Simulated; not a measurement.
MoSe2 (fluorite or antifluorite type, Fm-3m) under volume change, DFT-PBEsol with PAW potentials, scaled uniformly.

| V (Å³/atom) | E − E(relaxed) (meV/atom) | P (GPa) |
|---|---|---|
| 17.304 | 72.6 | 14.87 |
| 17.874 | 30.3 | 9.04 |
| 18.445 | … | … |
| 19.015 | 0.0 | 0.00 |
| 19.586 | 6.3 | -3.46 |
| 20.156 | … | … |
| 20.727 | 51.6 | -8.97 |

### Question
What belongs in the gaps?

### Answer

- 20.156, E − E(relaxed) (meV/atom): 24.1
- 20.156, P (GPa): -6.43
- 18.445, E − E(relaxed) (meV/atom): 7.1
- 18.445, P (GPa): 4.12

### Question
What does a third-order Birch–Murnaghan fit give for V₀, B₀ and B′?

### Answer
V₀ = 19.02 Å³/atom, B₀ = 127 GPa, B′ = 4.6.

A made-up cell: these elements were put on the sites of a structure type; neither database checked (COD, Materials Project) lists it. It is not the phase usual at ambient conditions (space group No. 194). The PBEsol relaxation kept the symmetry of its start; of distortions, only those at the zone centre were tested. The run is not spin-polarised. Spin–orbit coupling is left out wherever it is not named.

Potentials: the earlier of the program's two PAW sets. The files were generated under PBE; for other functionals the program regenerates the frozen cores, and for LDA and PBEsol the local potential too.
